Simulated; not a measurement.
Y₃Si₅:
```cif
data_Si5Y3
_chemical_formula_sum 'Y3 Si5'
_space_group_name_H-M_alt 'P-62m'
_space_group_IT_number 189
_space_group_name_Hall 'P -6 -2'
_cell_length_a 6.49870
_cell_length_b 6.49870
_cell_length_c 4.15446
_cell_angle_alpha 90.000
_cell_angle_beta 90.000
_cell_angle_gamma 120.000
loop_
_atom_site_label
_atom_site_type_symbol
_atom_site_symmetry_multiplicity
_atom_site_Wyckoff_symbol
_atom_site_fract_x
_atom_site_fract_y
_atom_site_fract_z
_atom_site_occupancy
Y1 Y 3 f 0.00000 0.64556 0.00000 1
Si1 Si 2 d 0.33333 0.66667 0.50000 1
Si2 Si 3 g 0.73739 0.73739 0.50000 1
```

Relaxed with PBEsol.

**Question.** Which orbitals make up the states near the Fermi level in PBEsol (plane waves, PAW)?

**Answer.** Within 0.5 eV of the Fermi level: Y 4d 53 %, Si 3p 30 %, Si 3s 9 %, outside the projected shells 6 %. Projections are on Löwdin-orthogonalised atomic valence shells; empty p or d shells of many metals are not among them.

**Question.** Tabulate the density of states.

**Answer.** States/eV per cell of 8 atoms, in 0.25 eV bins, energy from the Fermi level.

```
E (eV)  total  Y 4d  Si 3p  Si 3s
------  -----  ----  -----  -----
-7.85    0.32  0.05   0.09   0.17
-7.60    1.36  0.21   0.45   0.63
-7.35    1.87  0.28   0.66   0.84
-7.10    1.63  0.23   0.61   0.73
-6.85    1.43  0.18   0.57   0.63
-6.60    0.91  0.12   0.37   0.40
-6.35    1.67  0.25   0.77   0.59
-6.10    1.62  0.26   0.76   0.55
-5.85    1.91  0.32   0.86   0.68
-5.60    1.92  0.29   0.89   0.65
-5.35    1.69  0.25   0.84   0.47
-5.10    1.31  0.17   0.77   0.21
-4.85    1.25  0.15   0.86   0.05
-4.60    2.09  0.28   1.47   0.09
-4.35    3.41  0.48   2.49   0.15
-4.10    4.25  0.63   3.17   0.19
-3.85    4.67  0.73   3.46   0.15
-3.60    3.15  0.51   2.29   0.12
-3.35    2.47  0.42   1.75   0.06
-3.10    3.33  0.69   2.11   0.22
-2.85    5.74  1.56   3.40   0.38
-2.60    6.74  1.96   3.90   0.55
-2.35    5.21  1.55   3.08   0.33
-2.10    5.94  2.07   3.38   0.23
-1.85    5.31  2.16   2.60   0.35
-1.60    5.16  2.29   2.39   0.26
-1.35    3.69  1.68   1.65   0.19
-1.10    3.37  1.55   1.45   0.18
-0.85    2.87  1.41   1.16   0.13
-0.60    1.75  0.94   0.62   0.07
-0.35    1.55  0.90   0.49   0.06
-0.10    3.00  1.69   0.92   0.16
0.15     2.55  1.45   0.58   0.25
0.40     4.31  1.94   1.46   0.52
0.65     3.55  1.49   1.33   0.43
0.90     4.06  1.98   1.37   0.35
1.15     3.02  1.52   0.95   0.27
1.40     3.71  1.82   1.05   0.33
1.65     4.94  2.59   1.31   0.34
1.90     6.04  3.37   1.35   0.43
2.15     5.20  3.01   1.19   0.29
2.40     5.79  3.18   1.22   0.42
2.65     6.59  3.72   1.20   0.41
2.90     7.42  4.32   1.19   0.45
3.15     7.89  4.57   1.28   0.48
3.40     6.72  3.72   1.19   0.51
3.65     6.80  3.77   1.19   0.63
3.90     7.68  4.12   1.41   0.72
4.15     6.31  3.17   1.36   0.50
4.40     6.89  3.57   1.52   0.50
4.65     8.56  4.37   1.86   0.73
```

The start of the workflow was typed in or built on a structure type; neither database checked (COD, Materials Project) lists it. Its standing as an ambient phase is unchecked. Symmetry was held in the PBEsol relaxation; of distortions, only those at the zone centre were tested. No spin polarisation was allowed. Scalar-relativistic: spin–orbit coupling is off unless named, which matters more the heavier the elements.

Potentials: the earlier of the program's two PAW sets. The files were generated under PBE; for other functionals the program regenerates the frozen cores, and for LDA and PBEsol the local potential too.
